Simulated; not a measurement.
ZnSnAs₂:
Space group I-42d (No. 122); a = b = 5.7799 Å, c = 11.6205 Å, α = β = γ = 90.00°

```
atom  site  symmetry       x       y       z
----  ----  --------  ------  ------  ------
Sn      4b      -4..  0.0000  0.0000  0.5000
As      8d       .2.  0.2229  0.2500  0.1250
Zn      4a      -4..  0.0000  0.0000  0.0000
```
(The calculation used a cell of 8 atoms; values per cell refer to that cell.)

Relaxed at zero pressure with the unnamed program at the LDA level (PAW).

Task: The volume is raised by 6 % and shape and atoms relax at that volume. What pressure results, and how do the axes share the change?

Result: -3.4 GPa; a 1.9 %, b 1.9 %, c 2.0 %; the energy rises by 16 meV/atom.

Task: Give the new structure.

Result: 
Space group I-42d (No. 122); a = b = 5.8923 Å, c = 11.8526 Å, α = β = γ = 90.00°

| atom | site | symmetry | x | y | z |
|---|---|---|---|---|---|
| Sn | 4b | -4.. | 0.0000 | 0.0000 | 0.5000 |
| As | 8d | .2. | 0.2249 | 0.2500 | 0.1250 |
| Zn | 4a | -4.. | 0.0000 | 0.0000 | 0.0000 |

The phase is kept; no other phase was compared at this pressure.

The workflow started from an entry of the Crystallography Open Database (COD). Whether it is the stable phase at ambient conditions was not checked. The cell was relaxed with LDA under the symmetry of its start; its stability against distortions is not shown here. Scalar-relativistic: spin–orbit coupling is off unless named, which matters more the heavier the elements.

Potentials: the later of the program's two PAW sets.
